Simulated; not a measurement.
Input file for the program:

Input:
```yaml
crystal:
  lattice:
    - [0.0, 2.7194361491, 2.7194361491]
    - [2.7194361491, 0.0, 2.7194361491]
    - [2.7194361491, 2.7194361491, 0.0]
  atoms:
    - { symbol: Ga, position: [0.0, 0.0, 0.0] }
    - { symbol: P, position: [0.75, 0.75, 0.75] }
kpoints:
  mp_grid: { grid: [7, 7, 7] }
hamiltonian:
  xc: hse06
  pseudopotentials: { paw: { folder: ./paw }, kind: paw }
scf:
  n_extra_bands: 6
  occupations: { method: fixed }
output:
  eigenvalues: true
  eigenstates:
    e_range: [-9.0, 10.2]
    kpoints:
      - [0.0, 0.0, 0.0]  # VBM
      - [0.0, 0.429687, 0.429688]  # CBM
      - [0.0, 0.0, 0.0]  # GAMMA
      - [0.5, 0.0, 0.5]  # X
      - [0.5, 0.5, 0.5]  # L
      - [0.5, 0.25, 0.75]  # W
      - [0.375, 0.375, 0.75]  # K
      - [0.625, 0.25, 0.625]  # U
```

Output (shortened):

```
Pseudopotential: Ga, paw, valence charge 13
Pseudopotential: P, paw, valence charge 5
Functional definition: HSE06
davidson cushion auto → on  (no smearing: the cushion is to keep the highest requested band from converging to the state above it …
Crystal: 2 atoms, lattice volume = 40.222 Å³
Basis set: ecut = 420 eV, 749 PW (Γ)
Bands: 15, of which v1, the nominal top of the filled ones, is band 9 counted from 1 (8 counted from 0)
Symmetry: 24 space group operations
Space group: F-43m (ITA 216), of the structure as read, at distance tolerance 3.4e-5 Å
k-points: 20 of 343 (time reversal used)
SCF iter   1: F=—  HF=-4539.677865 eV  |F-HF|=—  |Δ(HF+E_count)|=         —  Δρ=4.59e-2  dr2=6.96e-1  ethr=1.00e-1  ⟨swp⟩=6.3  Hψ=1100  notcnv=0
preconditioner: auto → none
SCF iter   2: F=—  HF=-4539.549274 eV  |F-HF|=—  |Δ(HF+E_count)|=   1.29e-1  Δρ=2.24e-2  dr2=1.07e-1  ethr=3.87e-3  ⟨swp⟩=3.1  Hψ=787  notcnv=0
SCF iter   3: F=—  HF=-4539.547143 eV  |F-HF|=—  |Δ(HF+E_count)|=   2.13e-3  Δρ=5.79e-3  dr2=1.21e-2  ethr=5.93e-4  ⟨swp⟩=3.0  Hψ=740  notcnv=0
iter 4 solved again at ethr=3.19e-6 eV; its pass at ethr=6.70e-5 eV (dr2=5.73e-4 eV) is discarded
SCF iter   4: F=—  HF=-4539.543287 eV  |F-HF|=—  |Δ(HF+E_count)|=   3.86e-3  Δρ=1.96e-3  dr2=5.34e-4  ethr=3.19e-6  ⟨swp⟩=2.2  Hψ=1642  notcnv=0
SCF iter   5: F=-4539.543146 eV  HF=-4539.543140 eV  |F-HF|=5.90e-6  |Δ(HF+E_count)|=   1.47e-4  Δρ=3.92e-4  dr2=3.12e-5  ethr=2.97e-6  ⟨swp⟩=3.0  Hψ=792  notcnv=0
SCF 1 stopped early in 5 iterations: F = -4539.543146 eV  dr2 = 3.12e-5
Crystal: 2 atoms, lattice volume = 40.222 Å³
Exchange kernel: α = 0.2500, screened, ω = 0.2079 Å⁻¹, Wigner–Seitz truncation, v(0) = 1046.8861 eV·Å³, q-mesh 7×7×7, nearest image of the exchange supercell L …
Frozen-core exchange: fock
SCF iter   1: F=—  HF=-4540.617984 eV  |F-HF|=—  |Δ(HF+E_count)|=         —  Δρ=1.47e-2  dr2=3.46e-2  ethr=1.74e-6  ⟨swp⟩=7.2  Hψ=1707  notcnv=0
preconditioner: auto → none
SCF iter   2: F=—  HF=-4540.603408 eV  |F-HF|=—  |Δ(HF+E_count)|=   1.46e-2  Δρ=2.16e-3  dr2=2.52e-3  ethr=1.74e-6  ⟨swp⟩=4.3  Hψ=1286  notcnv=0
SCF iter   3: F=—  HF=-4540.609798 eV  |F-HF|=—  |Δ(HF+E_count)|=   6.39e-3  Δρ=2.51e-3  dr2=1.09e-3  ethr=1.74e-6  ⟨swp⟩=4.0  Hψ=1138  notcnv=0
SCF iter   4: F=—  HF=-4540.609627 eV  |F-HF|=—  |Δ(HF+E_count)|=   1.71e-4  Δρ=7.77e-4  dr2=1.60e-4  ethr=1.74e-6  ⟨swp⟩=3.0  Hψ=780  notcnv=0
SCF iter   5: F=—  HF=-4540.609624 eV  |F-HF|=—  |Δ(HF+E_count)|=   2.90e-6  Δρ=6.23e-5  dr2=1.14e-5  ethr=5.52e-7  ⟨swp⟩=2.0  Hψ=681  notcnv=0
SCF iter   6: F=-4540.609748 eV  HF=-4540.609756 eV  |F-HF|=7.81e-6  |Δ(HF+E_count)|=   1.31e-4  Δρ=1.70e-4  dr2=5.14e-6  ethr=5.39e-9  ⟨swp⟩=4.8  Hψ=1303  notcnv=0  defer=1
SCF 2 stopped early in 6 iterations: F = -4540.609748 eV  dr2 = 5.14e-6
hybrid outer 1: dexx = +7.602e-3 eV, tail = 4.60e-5 eV
Crystal: 2 atoms, lattice volume = 40.222 Å³
Exchange kernel: α = 0.2500, screened, ω = 0.2079 Å⁻¹, Wigner–Seitz truncation, v(0) = 1046.8861 eV·Å³, q-mesh 7×7×7, nearest image of the exchange supercell L …
Frozen-core exchange: fock
SCF iter   1: F=—  HF=-4540.609584 eV  |F-HF|=—  |Δ(HF+E_count)|=         —  Δρ=4.44e-5  dr2=9.38e-7  ethr=1.28e-6  ⟨swp⟩=2.9  Hψ=710  notcnv=0
preconditioner: auto → none
SCF iter   2: F=—  HF=-4540.609586 eV  |F-HF|=—  |Δ(HF+E_count)|=   1.77e-6  Δρ=2.66e-5  dr2=1.83e-7  ethr=4.61e-9  ⟨swp⟩=4.3  Hψ=1202  notcnv=0
iter 3 solved again at ethr=5.36e-11 eV; its pass at ethr=8.95e-10 eV (dr2=9.65e-9 eV) is discarded
SCF iter   3: F=-4540.609586 eV  HF=-4540.609586 eV  |F-HF|=1.97e-9  |Δ(HF+E_count)|=   5.65e-9  Δρ=7.38e-6  dr2=1.42e-8  ethr=5.36e-11  ⟨swp⟩=3.0  Hψ=1498  notcnv=0
SCF 3 converged in 3 iterations: F = -4540.609586 eV  dr2 = 1.42e-8
hybrid outer 2: dexx = +7.210e-7 eV, tail = 5.63e-8 eV, Δε = 5.92e-3 eV (about 2.83e-4 eV left of the loop's levels)
NSCF: frozen V_eff on 8 k-points
hybrid SCF converged: 2 outer / 9 inner (+5 warm-up), last move |dexx| = 7.21e-7 eV, tail = 5.63e-8 eV
Stability not checked (fock_operator)
Free energy (F): -4540.609586 eV
Frozen-core exchange: fock
Harris-Foulkes:  -4540.609586 eV  (|F-HF|=1.97e-9)
Internal energy: -4540.609586 eV  (E = F + TS)
E sigma→0 (E₀):  -4540.609586 eV
Fermi energy:    6.715800 eV
--- Per-component energies (eV) ---
  E_band       = -94.605574
  E_kinetic    = 180.126148
  E_local      = -1674.320702  (includes V_loc(G=0)·N_el)
  E_nonlocal   = -59.840364
  E_hartree    = 1018.989502
  E_xc         = -110.098331
  E_vxc        = -94.588290  (∫ρ·V_xc dr)
  E_exx        = -56.296208  (= α·E_x^exact, valence–valence)
  E_paw        = -2523.754769  (= ΣΔE_a)
  E_vpaw       = -371.365723  (= ΣTr[D̂ρ^β])
  E_aug_tail   = -0.000227  (compensation charges beyond the density's cutoff)
  E_ewald      = -1315.451232
  E_core_change = 0.036599  (= ΣΔE_core)
  E_smearing   =  0.000000  (= −TS)
  E_closure    = 0.000000  (closes the sum)
  Σ components = -4540.609586   (vs F -4540.609586, Δ=0.00e0)
  [band-id]    e_kinetic+e_local+e_nonlocal+2·e_hartree+e_vxc+2·e_exx+e_vpaw+e_augmentation_tail = -94.602572   (vs E_band -94.605574, Δ=3.00e-3)
--- Band table (eV; the first three rows and the last of 20) ---
  k-point 0: bands = ["-10.3867", "-10.3867", "-10.3867", "-10.2836", "-10.2836", "-7.1164", "6.7158", "6.7158", "6.7158", "9.5679", "11.4842", "11.4842", "11.4842", "16.6033", "17.5769"]
  k-point 1: bands = ["-10.3982", "-10.3811", "-10.3811", "-10.2838", "-10.2838", "-6.8324", "4.6791", "6.4077", "6.4077", "10.1271", "11.9532", "11.9532", "12.3524", "16.7920", "16.7920"]
  k-point 2: bands = ["-10.4229", "-10.3701", "-10.3701", "-10.2822", "-10.2822", "-6.0385", "1.8597", "5.8739", "5.8739", "9.6442", "12.4511", "12.4511", "14.7604", "16.9465", "16.9465"]
  k-point 19: bands = ["-10.4606", "-10.3503", "-10.3322", "-10.2979", "-10.2760", "-3.9024", "-0.3303", "2.4588", "3.6640", "11.0763", "13.0607", "14.1165", "14.7979", "18.2020", "19.4997"]
```

Cost: very roughly 70 core-seconds on shared cores.

The points marked VBM and CBM come from a semilocal run.

The PBEsol relaxation kept the symmetry of its start. Spin–orbit coupling is left out wherever it is not named.

Potentials: the earlier of the program's two PAW sets. The files were generated under PBE; for other functionals the program regenerates the frozen cores, and for LDA and PBEsol the local potential too.

The program is a plane-wave DFT code.
